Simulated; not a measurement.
One crystal and one scan (energy over volume and axial ratio) at two levels, PBE (plane waves to 420 eV, PAW, scalar-relativistic) and r2SCAN (plane waves to 500 eV, PAW, scalar-relativistic), each from its own relaxed cell and on its own mesh. The cell shown is that of PBE.

YRu2Si2 (space group I4/mmm)

```
YRu2Si2
1.0
   -2.08902     2.08902     4.79698
    2.08902    -2.08902     4.79698
    2.08902     2.08902    -4.79698
Y Si Ru
1 2 2
Direct
  0.00000   0.00000   0.00000
  0.36832   0.36832   0.00000
  0.63168   0.63168   0.00000
  0.25000   0.75000   0.50000
  0.75000   0.25000   0.50000
```

The relaxed cell is deformed in two ways at once: its volume V is scaled, and at that volume it is stretched along z (the c axis of the conventional cell) so that c/a changes. Fractional atomic positions are held.

E stands for the smeared free energy. YRu2Si2 is run without spin polarisation. YRu2Si2 was relaxed with its symmetry unable to fall. As the atoms are clamped, bonds stretch with the cell, which overstates energies and stresses. With partly filled bands, the response to shear is sensitive to the k mesh, so small differences along c/a are uncertain. Percentages come from the unrounded values. Both scans cover V/V₀ from 0.920 to 1.080 and (c/a)/(c/a)₀ from 0.960 to 1.040.

Results of PBE:

| Item | Value |
|---|---|
| Lattice constant a (Å) | 4.178 |
| Lattice constant c (Å) | 9.594 |
| Relaxed volume (Å³/atom) | 16.75 |
| Modulus against c/a change at fixed volume, (3/4V)·∂²E/∂(ln c/a)² (fit, atoms clamped) (GPa) | 75 |

Task: What does r2SCAN give for the same quantities?

Result: 
```csv
quantity,r2SCAN,PBE − r2SCAN
Lattice constant a (Å),4.165,+0.013 (+0.3 %)
Lattice constant c (Å),9.537,+0.057 (+0.6 %)
Relaxed volume (Å³/atom),16.55,+0.20 (+1.2 %)
"Modulus against c/a change at fixed volume, (3/4V)·∂²E/∂(ln c/a)² (fit, atoms clamped) (GPa)",84,-9 (-10 %)
```

PBE gives the higher value for: lattice constant a; lattice constant c; relaxed volume. PBE gives the lower value for: modulus against c/a change at fixed volume. Neither level is exact: the differences show how much the result hangs on the functional.

(A scan under strain: stresses follow from slopes of the energy per volume, elastic moduli from its curvatures.)
